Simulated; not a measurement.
**CaSb2 and its competing phases**

Computed with DFT PBE, scalar-relativistic, plane waves, PAW. All cells share a 420 eV cutoff and Γ-centred k meshes spaced at most about 0.3 Å⁻¹ (about 0.25 or finer for metals, 2π included). No spin polarisation.

The zero of energy is the elements' standard structures at the same level; no fitted shifts are applied.

All energies are static (0 K, no zero-point motion). Spin–orbit coupling, which can matter for Sb, is left out.

The competitors are the elements and 4 reference phases of this chemical system (from databases or known types: Ca11Sb10, Ca2Sb, Ca5Sb3, CaSb2), relaxed at the same level; other known phases may be missing.

The candidate was reached from: random cell.

```xyz
3
Lattice="5.1542 0.0000 0.0000 -2.5771 4.4636 0.0000 0.0000 0.0000 4.0160" Properties=species:S:1:pos:R:3 pbc="T T T"
Ca    0.0000    0.0000    0.0000
Sb    0.0000    2.9758    2.0080
Sb    2.5771    1.4879    2.0080
```

Q: Is it stable, and against what?

A: Not the lowest form: another structure of the same formula lies lower. Its formation energy is -0.381 eV/atom. The lowest competing phase at this composition is this:

| phase | space group | source | share of atoms | ΔE_f (eV/atom) |
| --- | --- | --- | --- | --- |
| CaSb2 | P2_1/m (No. 11) | Materials Project | 1.0000 | -0.619 |

The candidate lies 0.24 eV/atom above this phase. The candidate matches no cell in the subsets of the Crystallography Open Database and the Materials Project at hand. A phase this far over the hull is unlikely to be made. It holds Sb–Sb nets (shortest 2.98 Å).
